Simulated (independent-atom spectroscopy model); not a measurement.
## BaGd₂NiO₅: microprobe k-ratios

Material: BaGd₂NiO₅, density 7.743 g/cm³ (from a cell in the Crystallography Open Database). k-ratios are calculated against notional pure-element standards by Monte Carlo with 8000 tracks; absorption is included, secondary fluorescence is not, and H to Be give no line. Absorption of lines under 1 keV comes from tables that are poor there, so their k-ratios are uncertain by tens of per cent; lines near an edge of the matrix are ill-defined too.

Beam 20 keV at normal incidence, take-off angle 40°.

```tsv
line	mass share (%)	k-ratio	k / mass fraction	escaping fraction	mean depth (nm)
Ba Lα	23.3	0.210	0.90	0.87	330
Gd Lα	53.3	0.471	0.88	0.90	300
Ni Kα	9.9	0.103	1.04	0.91	290
O Kα	13.5	0.0730	0.54	0.22	400
```

Run: 1.1 s of CPU time on 1 thread of Intel(R) Xeon(R) Processor @ 2.60GHz (shared host), peak memory 0.87 GiB. The time includes the standards where they had not yet been cached.
